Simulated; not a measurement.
Mo:
```
CELL_PARAMETERS angstrom
      3.08474     0.00000     0.00000
     -1.54237     2.67146     0.00000
      0.00000     0.00000    30.00000
ATOMIC_POSITIONS crystal
  Mo 0.33333 0.66667 0.47321
  Mo 0.66667 0.33333 0.52679
```
The layer is periodic in x and y and isolated along z.

Relaxed with r²SCAN+D4. Special points in fractions of this cell's reciprocal vectors: Γ (0.000, 0.000, 0.000); M (0.500, 0.000, 0.000); K (0.333, 0.333, 0.000).

**Question.** List the band energies nearest the Fermi level at these points for the unnamed program at the r²SCAN+D4 with spin–orbit coupling level (PAW).

**Answer.** In eV from the Fermi level; about four levels below and three above (degenerate sets whole), none deeper than 8.9 eV; points with the same levels are listed once.

```
k                    below                above
-  -----------------------  -------------------
Γ  -2.11 -2.11 -0.80 -0.80  0.35 0.35 2.41 2.41
M  -1.98 -1.98 -0.55 -0.55  0.09 0.09 1.58 1.58
K  -1.08 -1.08 -1.01 -1.01  0.09 0.09 2.61 2.61
```

Space group P-3m1 (buckled honeycomb). The layer was typed in or built on a layer type; whether it exists free-standing was not checked. The r²SCAN+D4 relaxation kept the symmetry of its start; whether a distortion lowers the energy is not shown. The workflow began spin-polarised and lost its moments. The pairwise dispersion correction was not fitted to metals.

Potentials: the later of the program's two PAW sets.
